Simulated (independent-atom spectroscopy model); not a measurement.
**CeSb₂: ion backscattering**

Material: CeSb₂, density 7.165 g/cm³ (from a DFT-relaxed cell). Calculated for a thin film: kinematic factor at the mean atomic weight, Rutherford cross section in the laboratory frame with L'Ecuyer screening, area = atoms × cross section. Energy loss, isotope splitting and nuclear resonances are left out, resolution is ideal, and atoms about as light as the ion give no peak.

Input settings:

```yaml
task: "rbs"
elements: ["Ce", "Sb"]
counts: [1, 2]
density: 7.165   # g/cm^3
ion: "H"
ion_energy: 0.1   # MeV
scattering_angle: 150   # deg
```

Conditions: 0.1 MeV ¹H ions, scattering angle 150°.

```csv
energy (keV),assignment,relative intensity,kinematic factor,cross section (b/sr)
97.0,Sb,100.0,0.9696,351
97.4,Ce,63.4,0.9735,445
```
